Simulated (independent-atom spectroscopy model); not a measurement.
Simulated characterisation of As₃Ir

Density 9.124 g/cm³ (from a cell in the Crystallography Open Database); formula mass 417 g/mol; mass fractions As 53.9 %, Ir 46.1 %.

**Electron-excited X-ray lines.** Line intensities are computed for a thin foil, without absorption or detector efficiency. Only a fixed set of main lines is modelled (Kα, Kβ; from Sc Lℓ, Lη, Lα, Lβ1-4,6,15, Lγ1-3; from Gd Mα and Mβ, which are rough), and Siegbahn partners within 80 eV are merged at their weighted mean. Lines under 0.5 % are left out.

Conditions: 100 keV beam, spectrum up to 10 keV.

Peaks as energy (keV) (assignment, relative intensity): 1.120 (As Lℓ, 4.7), 1.155 (As Lη, 1.8), 1.282 (As Lα1,2, 100.0), 1.317 (As Lβ1, 42.2), 1.384 (As Lβ3,4, 5.9), 1.979 (Ir Mα1,2, 52.9), 2.052 (Ir Mβ, 20.4), 8.041 (Ir Lℓ, 1.4), 9.167 (Ir Lα1,2, 28.5).

**Photoelectron survey.** Simulated without chemical shifts from Dirac-Slater cross sections, dipole angular factors and TPP-2M paths; analyser transmission is flat. The TPP-2M gap parameter is set to 0, which shortens the paths if the solid is an insulator. At this photon energy non-dipole terms are ignored and TPP-2M is extrapolated. Listed are full shells bound by more than 14 eV, with kinetic energy above 150 eV and area above 1 % of the strongest (a doublet is listed only if both partners pass the cuts on binding and kinetic energy, and then whole if its stronger partner passes 1 %); Auger lines and the 2s levels of N, O and F are left out, and shallow levels are bands in real solids.

Conditions: photon energy 9251.7 eV, 60° between source and analyser.

```csv
binding energy (eV),assignment,relative intensity
48.0,Ir 5p3/2,4.8
60.8,Ir 4f7/2,1.4
63.0,Ir 5p1/2,3.0
63.8,Ir 4f5/2,1.1
95.2,Ir 5s,3.2
141.2,As 3p3/2,8.6
146.2,As 3p1/2,4.8
204.7,As 3s,15.9
296.3,Ir 4d5/2,16.7
311.9,Ir 4d3/2,12.9
495.8,Ir 4p3/2,28.5
577.8,Ir 4p1/2,16.8
691.1,Ir 4s,15.3
1323.6,As 2p3/2,56.3
1359.1,As 2p1/2,31.1
1527.0,As 2s,90.4
2040.0,Ir 3d5/2,69.8
2116.0,Ir 3d3/2,53.1
2551.0,Ir 3p3/2,100.0
2909.0,Ir 3p1/2,54.9
3174.0,Ir 3s,42.8
```

**Photon attenuation.** Computed as the mass-weighted sum of elemental attenuation coefficients from the Elam tables.

| hν (keV) | μ/ρ (cm²/g) | half-value layer (mm) | photo (%) | coherent (%) | incoherent (%) |
| --- | --- | --- | --- | --- | --- |
| 31.2 | 17.87 | 0.0425 | 95.2 | 4.2 | 0.6 |
| 40 | 9.170 | 0.0828 | 93.1 | 5.7 | 1.2 |
| 59.54 | 3.175 | 0.239 | 87.7 | 8.8 | 3.6 |
| 73.1 | 1.865 | 0.407 | 83.2 | 10.7 | 6.1 |
| 80 | 4.512 | 0.168 | 93.7 | 3.8 | 2.5 |
| 100 | 2.560 | 0.297 | 91.0 | 4.6 | 4.4 |
| 122.1 | 1.554 | 0.489 | 87.7 | 5.3 | 7.0 |
| 200 | 0.4903 | 1.55 | 73.0 | 6.9 | 20.1 |
| 356 | 0.1717 | 4.43 | 45.3 | 6.8 | 48.0 |

**X-ray fluorescence.** Simulated primary fluorescence of a thick homogeneous sample (Sherman equation, xraylib cascade cross sections); no secondary enhancement or detector response. Only a fixed set of main lines is modelled (Kα, Kβ; from Sc Lℓ, Lη, Lα, Lβ1-4,6,15, Lγ1-3; from Gd Mα and Mβ, which are rough), and Siegbahn partners within 80 eV are merged at their weighted mean. Lines under 1 keV or 0.3 % are left out.

Conditions: 30 keV photons, incidence 45°, take-off 45° from the surface.

```
energy (keV)  assignment  relative intensity  depth (μm)
       8.041       Ir Lℓ                0.91         5.3
       9.167    Ir Lα1,2                25.1         7.0
       9.650       Ir Lη                0.44         7.8
      10.510      Ir Lβ4                 3.7         9.3
      10.525      Ir Lβ6                0.39         9.3
      10.532    As Kα1,2               100.0         9.3
      10.708      Ir Lβ1                20.3         9.6
      10.868      Ir Lβ3                 4.8         9.9
      10.919   Ir Lβ2,15                 6.5          10
      11.724    As Kβ1,3                10.3         6.6
      11.864      As Kβ2                0.39         6.8
      12.513      Ir Lγ1                 1.8         4.4
      12.841      Ir Lγ2                0.41         4.1
      12.924      Ir Lγ3                0.54         4.2
```

The depth is the 1/e sampling depth of each line in this geometry.
